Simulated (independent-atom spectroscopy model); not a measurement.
Microprobe k-ratios of LaAs₁₂Os₄

Material: LaAs₁₂Os₄, density 9.474 g/cm³ (from a DFT-relaxed cell). k-ratios are calculated against notional pure-element standards by Monte Carlo with 8000 tracks; absorption is included, secondary fluorescence is not, and H to Be give no line.

Beam 20 keV at normal incidence, take-off angle 40°.

```
 line  mass share (%)  k-ratio  k / mass fraction  escaping fraction  mean depth (nm)
La Lα             7.7   0.0699               0.91               0.83              270
As Lα            50.0    0.390               0.78               0.45              310
Os Lα            42.3    0.387               0.91               0.97              210
```

Run: 0.61 s of CPU time on 1 thread of Intel(R) Xeon(R) Processor @ 2.60GHz (shared host), peak memory 0.87 GiB. The time includes the standards where they had not yet been cached.
